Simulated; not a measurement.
# Sn₂Au: computed property card

Sn2Au:
Space group Fd-3m, origin choice 1 (No. 227); a = b = c = 8.443 Å, α = β = γ = 90.00°

```
atom  site  symmetry       x       y       z
----  ----  --------  ------  ------  ------
Sn     16c      .-3m  0.1250  0.1250  0.1250
Au      8b      -43m  0.5000  0.5000  0.5000
```
(The calculation used a cell of 6 atoms; values per cell refer to that cell.)

Space group Fd-3m (No. 227), cubic Laves (MgCu2 type); conventional cell a = 8.4433 Å, b = 8.4433 Å, c = 8.4433 Å, α = 90.00°, β = 90.00°, γ = 90.00°.

Method: DFT-PBEsol with PAW potentials. Structure relaxed to zero pressure with the same functional. Other levels are named where they apply.

**Cell and energy**

```json
{
  "volume_per_atom": "25.08 Å³",
  "density": "9.59 g/cm³",
  "Formation energy from the elements (no fitted shifts)": "0.45 eV/atom"
}
```

**Electronic structure**

```json
{
 "electronic_character": "metallic (no gap)",
 "Density of states at the Fermi level": "0.51 states/eV per atom (mean over ±0.08 eV)",
 "Gap with spin–orbit coupling": "none (metallic)"
}
```

**Mechanics**

```json
{
 "Bulk modulus (Birch–Murnaghan fit)": "59.6 GPa",
 "Pressure derivative B′": "5.1",
 "Elastic constants (relaxed ions, GPa)": "C11 = 51.4, C12 = 63.1, C44 = 9.0",
 "mechanical_stability": "unstable (C has a negative eigenvalue)"
}
```

**Phonons**

```json
{
 "highest_zone_centre_frequency": "239 cm^-1",
 "zone_centre_stability": "unstable, softest mode 86i cm⁻¹"
}
```

A made-up cell: these elements were put on the sites of a structure type; neither database checked (COD, Materials Project) lists it. COD files the formula under space group No. 61. Its standing as an ambient phase is unchecked. The PBEsol relaxation kept the symmetry of its start. As this level gives no gap, shear constants depend on the k-mesh and smearing (Fermi–Dirac, 0.1 eV here). As this level gives no gap, phonon frequencies hold no LO–TO term and depend on the k-mesh and smearing (Fermi–Dirac, 0.1 eV here). The references are the lowest solids computed at this level, not always the standard phases. Spin–orbit coupling is left out wherever it is not named.

Potentials: the earlier of the program's two PAW sets. The files were generated under PBE; for other functionals the program regenerates the frozen cores, and for LDA and PBEsol the local potential too.
